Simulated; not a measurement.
Ga2Cu:
```
Ga2Cu
1.0
    2.85635     0.00000     0.00000
    0.00000     2.85635     0.00000
    0.00000     0.00000     5.85356
Ga Cu
2 1
Direct
  0.50000   0.50000   0.28381
  0.50000   0.50000   0.71619
  0.00000   0.00000   0.00000
```

This is the PBE-relaxed structure.

Question: All from PBE (plane waves, PAW), unless another level is named. Give the formation energy from the elements (no fitted shifts).

Answer: -0.078 eV/atom.

Question: Next, the density of states at the Fermi level?

Answer: 0.28 states/eV per atom (mean over ±0.08 eV).

Space group P4/mmm. The workflow started from an entry of the Crystallography Open Database (COD). Whether it is the stable phase at ambient conditions was not checked. The cell was relaxed with PBE under the symmetry of its start; whether a distortion lowers the energy is not shown. The run is not spin-polarised. The references are the lowest solids computed at this level, not always the standard phases. Spin–orbit coupling is left out wherever it is not named.

Potentials: the later of the program's two PAW sets.
